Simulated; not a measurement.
According to plane-wave PAW r²SCAN, MoW in the rock salt structure (Fm-3m) relaxes to a = 5.212 Å. Mo has 6 nearest neighbours from 2.61 Å (octahedral); W has 6 nearest neighbours from 2.61 Å (octahedral). Its formation energy from the elements is 1.40 eV/atom, with no fitted shifts.

Electronic character: metallic (no gap). Gap from r²SCAN with spin–orbit coupling: none (metallic).

The bulk modulus is 2090 kbar. The relaxed-ion elastic constants in GPa are C11 = 490, C12 = 71.4, C44 = -103. Bader charges are Mo -0.01, W +0.01 e.

The start of the workflow was typed in or built on a structure type; neither database checked (COD, Materials Project) lists it. It is a hypothetical structure, not the stable phase of this composition. The r²SCAN relaxation kept the symmetry of its start. At this level the phase is mechanically unstable. The run is not spin-polarised. Its formation energy is positive at this level, so it is also unstable against separation into the elements. As this level gives no gap, shear constants depend on the k-mesh and smearing (Fermi–Dirac, 0.1 eV here). The references are the lowest solids computed at this level, not always the standard phases. Spin–orbit coupling is left out wherever it is not named.

Potentials: the earlier of the program's two PAW sets. The files were generated under PBE; for other functionals the program regenerates the frozen cores, and for LDA and PBEsol the local potential too.
